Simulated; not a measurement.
Ag2O in space group Pn-3m (No. 224; Ag on 4c, O on 2a), a = 4.637 Å, b = 4.637 Å, c = 4.637 Å, α = 90.00°, β = 90.00°, γ = 90.00°.

Relaxed with LDA.

Question: Decompose the optical modes at the zone centre into irreducible representations, and say which are infrared and Raman allowed.

Answer: Point group m-3m: Γ_opt = A2u + Eu + 2T1u + T2g + T2u. Infrared: T1u. Raman: T2g.

Question: Assign frequencies (DFPT, DFT-LDA with PAW potentials; without the LO–TO term).

Answer: T2u 40, Eu 63, T1u 101, A2u 275, T2g 475, T1u 599 cm⁻¹.

The cell was relaxed with LDA under the symmetry of its start. At this level the phase is mechanically unstable. No spin polarisation was allowed.

Potentials: the later of the program's two PAW sets.
